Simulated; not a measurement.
A run. Input:

Input:
```yaml
crystal:
  lattice:
    - [0.0, 3.5714940138, 3.5714940138]
    - [3.5714940138, 0.0, 3.5714940138]
    - [3.5714940138, 3.5714940138, 0.0]
  atoms:
    - { symbol: Te, position: [0.0, 0.0, 0.0] }
    - { symbol: Te, position: [0.25, 0.25, 0.25] }
kpoints:
  mp_grid: { grid: [10, 10, 10] }
  band_path:
    path:
      - [[0.0, 0.0, 0.0], [0.5, 0.0, 0.5], [0.625, 0.25, 0.625]]  # Γ-X-U
      - [[0.375, 0.375, 0.75], [0.0, 0.0, 0.0], [0.5, 0.5, 0.5], [0.5, 0.25, 0.75], [0.5, 0.0, 0.5]]  # K-Γ-L-W-X
    npoints: 18
hamiltonian:
  xc: r2scan
  pseudopotentials: { paw: { folder: ./paw }, kind: paw }
scf:
  n_extra_bands: 8
  convergence: { dr2_threshold: 0.0000000001 }
  occupations: { method: gaussian, width: 0.05 }
checkpoint: { write: metal.run }
output:
  forces: true
  stress: true
  eigenvalues: true
  cutoff_correction: 700 eV
  dos:
    e_range: [-15.0, 12.0]
    de: 0.05
    nscf_kmesh: { grid: [15, 15, 15] }
    projected: { site_lists: { cell: [Te] } }
```

Output (shortened):

```
Pseudopotential: Te, paw, valence charge 16
Functional definition: r2SCAN
Crystal: 2 atoms, lattice volume = 91.113 Å³
Basis set: ecut = 500 eV, 2277 PW (Γ), exchange–correlation on 160×160×160 points (64 copies of the dense FFT grid, shifted against one another)
Bands: 24, of which v1, the nominal top of the filled ones, is band 16 counted from 1 (15 counted from 0)
Symmetry: 48 space group operations
Space group: Fd-3m (ITA 227), of the structure as read, at distance tolerance 4.5e-5 Å
k-points: 47 of 1000
iter 1 solved again at ethr=1.26e-4 eV; its pass at ethr=3.10e-3 eV (dr2=4.03e-2 eV) is discarded
SCF iter   1: F=—  HF=-13988.724496 eV  |F-HF|=—  |Δ(HF+E_count)|=         —  Δρ=6.98e-3  dr2=4.27e-2  dr2_τ=3.22e-4  ethr=1.26e-4  ⟨swp⟩=3.1  Hψ=8756  notcnv=0
preconditioner: auto → LDOS
SCF iter   2: F=—  HF=-13988.730799 eV  |F-HF|=—  |Δ(HF+E_count)|=   6.30e-3  Δρ=1.66e-3  dr2=1.48e-3  dr2_τ=4.62e-5  ethr=1.26e-4  ⟨swp⟩=3.3  Hψ=2032  notcnv=0
SCF iter   3: F=—  HF=-13988.733051 eV  |F-HF|=—  |Δ(HF+E_count)|=   2.25e-3  Δρ=4.37e-4  dr2=1.78e-4  dr2_τ=2.98e-6  ethr=4.63e-6  ⟨swp⟩=2.3  Hψ=2237  notcnv=0
SCF iter   4: F=—  HF=-13988.733021 eV  |F-HF|=—  |Δ(HF+E_count)|=   3.01e-5  Δρ=1.36e-4  dr2=9.87e-6  dr2_τ=3.14e-7  ethr=5.56e-7  ⟨swp⟩=2.0  Hψ=1887  notcnv=0
SCF iter   5: F=—  HF=-13988.733031 eV  |F-HF|=—  |Δ(HF+E_count)|=   1.03e-5  Δρ=2.42e-5  dr2=7.22e-7  dr2_τ=1.46e-8  ethr=3.08e-8  ⟨swp⟩=2.0  Hψ=1888  notcnv=0
SCF iter   6: F=—  HF=-13988.733032 eV  |F-HF|=—  |Δ(HF+E_count)|=   1.26e-6  Δρ=3.23e-6  dr2=1.48e-8  dr2_τ=2.52e-10  ethr=2.26e-9  ⟨swp⟩=2.0  Hψ=1543  notcnv=0
SCF iter   7: F=-13988.733033 eV  HF=-13988.733033 eV  |F-HF|=2.11e-10  |Δ(HF+E_count)|=   1.02e-8  Δρ=3.38e-7  dr2=8.81e-11  dr2_τ=6.23e-12  ethr=1.00e-12  ⟨swp⟩=6.9  Hψ=6060  notcnv=0
SCF 1 converged in 7 iterations: F = -13988.733033 eV  dr2 = 8.81e-11
NSCF: frozen V_eff on 110 k-points
NSCF: frozen V_eff on 120 k-points
SCF converged after 7 iterations
Free energy (F): -13988.733033 eV
Harris-Foulkes:  -13988.733033 eV  (|F-HF|=2.11e-10)
Internal energy: -13988.730690 eV  (E = F + TS)
E sigma→0 (E₀):  -13988.731861 eV
Entropy (-TS):   -0.002342 eV (-1.171 meV/atom)
Estimated correction to a cutoff of 700 eV: -0.000881 eV
Fermi energy:    5.374023 eV
--- Per-component energies (eV) ---
  E_band       = -663.242702
  E_kinetic    = 340.505516
  E_local      = -4011.435382  (includes V_loc(G=0)·N_el)
  E_nonlocal   = 127.891421
  E_hartree    = 1944.027406
  E_xc         = -225.346803
  E_vxc        = -216.531552  (∫ρ·V_xc dr)
  E_paw        = -9384.957099  (= ΣΔE_a)
  E_vpaw       = -805.331297  (= ΣTr[D̂ρ^β])
  E_aug_tail   = 0.000042  (compensation charges beyond the density's cutoff)
  E_vtau       = 13.603549  (kinetic-family band-sum trace: ∫τ·v_τ [+ j·A + Jᵃ·Aᵃ] dr)
  E_ewald      = -2779.985538
  E_core_change = 0.569747  (= ΣΔE_core)
  E_smearing   = -0.002342  (= −TS)
  E_closure    = 0.000000  (closes the sum)
  Σ components = -13988.733033   (vs F -13988.733033, Δ=0.00e0)
  [band-id]    e_kinetic+e_local+e_nonlocal+2·e_hartree+e_vxc+e_vpaw+e_augmentation_tail+e_vtau = -663.242889   (vs E_band -663.242702, Δ=-1.88e-4)
--- Forces (eV/Å), atoms counted from 1 ---
  atom   1  Te     0.00000000     0.00000000     0.00000000
  atom   2  Te     0.00000000     0.00000000     0.00000000
  max |Σ_I F_I| component: 1.11e-16 eV/Å
--- Stress (GPa, compression-positive) ---
       -0.000107       0.000000       0.000000
        0.000000      -0.000107       0.000000
        0.000000       0.000000      -0.000107
  P = ⅓ Tr σ = -0.0001 GPa (-0.001 kbar)
--- Band table (eV; the first three rows and the last of 47) ---
  k-point 0: bands = ["-32.9411", "-32.9411", "-32.9411", "-32.9278", "-32.9278", "-32.8938", "-32.8938", "-32.8866", "-32.8866", "-32.8866", "-8.2223", "-3.4783", "2.1454", "2.1454", "2.1454", "4.6281", "4.6281", "4.6281", "9.3171", "11.7626", "11.7626", …
  k-point 1: bands = ["-32.9417", "-32.9417", "-32.9405", "-32.9269", "-32.9269", "-32.8949", "-32.8949", "-32.8871", "-32.8857", "-32.8857", "-8.1639", "-3.6427", "2.0647", "2.0647", "2.1343", "4.7516", "4.7516", "4.7633", "9.5792", "11.5144", "11.5144", …
  k-point 2: bands = ["-32.9431", "-32.9431", "-32.9391", "-32.9248", "-32.9248", "-32.8971", "-32.8971", "-32.8886", "-32.8841", "-32.8841", "-7.9956", "-4.0662", "1.8825", "1.8825", "2.0600", "5.0407", "5.0407", "5.2094", "10.1844", "11.2542", "11.2542", …
  k-point 46: bands = ["-32.9493", "-32.9493", "-32.9188", "-32.9188", "-32.9109", "-32.9109", "-32.9059", "-32.9059", "-32.8777", "-32.8777", "-6.3976", "-6.3976", "0.6990", "0.6990", "4.2875", "4.2875", "6.8041", "6.8041", "10.5727", "10.5727", "13.2541", …
```

Cost: roughly 40 core-seconds on shared cores.

The start of the workflow was typed in or built on a structure type; neither database checked (COD, Materials Project) lists it. It is not the phase usual at ambient conditions (space group No. 152). Symmetry was held in the r²SCAN relaxation; its stability against distortions is not shown here. Scalar-relativistic: spin–orbit coupling is off unless named, which matters more the heavier the elements.

Potentials: the earlier of the program's two PAW sets. The files were generated under PBE; for other functionals the program regenerates the frozen cores, and for LDA and PBEsol the local potential too.

The program is a plane-wave DFT code.
